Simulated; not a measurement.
# Property card for N

N:
```yaml
crystal:
  lattice:
    - [4.49163, 0.00000, 0.00000]
    - [0.00000, 4.49163, 0.00000]
    - [0.00000, 0.00000, 5.77269]
  atoms:
    - { symbol: N, position: [0.91343, 0.91343, 0.00000] }
    - { symbol: N, position: [0.08657, 0.08657, 0.00000] }
    - { symbol: N, position: [0.58657, 0.41343, 0.50000] }
    - { symbol: N, position: [0.41343, 0.58657, 0.50000] }
```

Space group P4_2/mnm (No. 136); conventional cell a = b = 4.4916 Å, c = 5.7727 Å, α = β = γ = 90.00°.

Method: DFT-PBEsol with PAW potentials. Structure relaxed to zero pressure with the same functional. Other levels are named where they apply.

**Cell and energy**

- Volume per atom = 29.12 Å³
- Density = 0.80 g/cm³

**Electronic structure**

- Band gap = 7.42 eV (indirect)
- Valence-band maximum = on the M–A line, 98 % of the way from M
- Conduction-band minimum = at Γ
- Smallest direct gap on the standard path = 7.50 eV

**Mechanics**

Bulk modulus (Birch–Murnaghan fit): 0.5 GPa
Pressure derivative B′: 6.7
Elastic constants (relaxed ions, GPa): C11 = 0.9, C12 = 0.4, C13 = 0.6, C33 = 0.6, C44 = 0.4, C66 = 0.5
Mechanical stability: marginal (the smallest eigenvalue of C is near zero)
Hill bulk and shear moduli: 0.6 and 0.2 GPa
Young's modulus: 0.6 GPa
Poisson's ratio: 0.34
Debye temperature from the elastic constants: 55.7 K

The workflow started from a Materials Project entry (that database holds measured and hypothetical structures alike); the Crystallography Open Database copy checked does not list it. It is not the usual solid phase (space group No. 205). The cell was relaxed with PBEsol under the symmetry of its start; its stability against distortions is not shown here. The substance is a gas or liquid at ambient conditions. A crystal of weakly bound molecules computed without a dispersion correction: the cell and the soft elastic constants depend strongly on that.

Potentials: the later of the program's two PAW sets.
